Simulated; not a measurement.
### Question
AlRu (CsCl type, Pm-3m) is relaxed with plane-wave PAW PBEsol. What lattice parameters of the conventional cell result?

### Answer
a = 2.976 Å.

The PBEsol relaxation kept the symmetry of its start; phonons on a q-mesh show no instability. The run is not spin-polarised.

Potentials: the later of the program's two PAW sets.
